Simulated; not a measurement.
Zr$_{2}$O:
```
Zr2O
1.0
    1.58515     0.91519     5.46394
   -1.58515     0.91519     5.46394
    0.00000    -1.83038     5.46394
Zr O
2 1
Cartesian
  0.00000   0.00000  12.37164
  0.00000   0.00000   4.02018
  0.00000   0.00000   0.00000
```

Relaxed with r²SCAN. Special points in fractions of this cell's reciprocal vectors: Γ (0.000, 0.000, 0.000); T (0.500, 0.500, 0.500); H2 (0.815, 0.185, 0.500); H0 (0.500, -0.185, 0.185); L (0.500, 0.000, 0.000); S0 (0.343, -0.343, 0.000); S2 (0.657, 0.000, 0.343); F (0.500, 0.000, 0.500).

List the band energies nearest the Fermi level at these points for r²SCAN in a plane-wave PAW code.

In eV from the Fermi level; about four levels below and three above (degenerate sets whole), none deeper than 8.9 eV; points with the same levels are listed once.

| k | below | above |
|---|---|---|
| Γ | -6.04 -6.04 -3.85 -0.57 | 0.22 0.80 0.80 |
| T | -6.00 -6.00 -2.24 -2.10 | 0.90 0.91 0.91 |
| H2 | -6.60 -1.39 -0.98 -0.59 | 0.98 1.18 3.48 |
| L | -6.23 -2.28 -1.24 -0.70 | 0.40 2.10 3.16 |
| S0 | -6.60 -1.43 -0.90 -0.58 | 0.87 1.23 3.54 |
| F | -6.30 -2.72 -1.61 -0.62 | 1.51 2.66 4.62 |

Space group R-3m. The start of the workflow was typed in or built on a structure type; neither database checked (COD, Materials Project) lists it. Whether it is the stable phase at ambient conditions was not checked. Symmetry was held in the r²SCAN relaxation; its stability against distortions is not shown here. The run is not spin-polarised. The volume moved by -19 % from the start of the relaxation. Spin–orbit coupling is left out wherever it is not named.

Potentials: the earlier of the program's two PAW sets. The files were generated under PBE; for other functionals the program regenerates the frozen cores, and for LDA and PBEsol the local potential too.
